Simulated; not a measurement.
Data:

Cs$_{2}$TcF$_{6}$:
```yaml
crystal:
  lattice:
    - [6.26445, 0.00000, 0.00000]
    - [-3.13222, 5.42517, 0.00000]
    - [0.00000, 0.00000, 4.98496]
  atoms:
    - { symbol: Cs, position: [0.66667, 0.33333, 0.70280] }
    - { symbol: Cs, position: [0.33333, 0.66667, 0.29720] }
    - { symbol: Tc, position: [0.00000, 0.00000, 0.00000] }
    - { symbol: F, position: [0.14959, 0.85041, 0.78422] }
    - { symbol: F, position: [0.85041, 0.14959, 0.21578] }
    - { symbol: F, position: [0.14959, 0.29918, 0.78422] }
    - { symbol: F, position: [0.85041, 0.70082, 0.21578] }
    - { symbol: F, position: [0.70082, 0.85041, 0.78422] }
    - { symbol: F, position: [0.29918, 0.14959, 0.21578] }
```
The run is spin-polarised.

This is the r²SCAN-relaxed structure.

All from plane-wave PAW r²SCAN, unless another level is named. Predict the Bader charges.

Cs +0.94, Tc +2.39, F -0.71 e.

Space group P-3m1. The first step of the workflow began from a Materials Project structure, measured or hypothetical; the Crystallography Open Database files this formula in space group No. 164, but the cells were not matched. Whether it is the stable phase at ambient conditions was not checked. The r²SCAN relaxation kept the symmetry of its start; whether a distortion lowers the energy is not shown. The final state is ferromagnetic, chosen from 5 collinear starts compared on coarse meshes (ties went to the first, and starts can fall back to one state), not a proven ground state. Other orbital occupations within this spin state were not tried. No Hubbard U is applied. Spin–orbit coupling is left out wherever it is not named.

Potentials: the later of the program's two PAW sets.
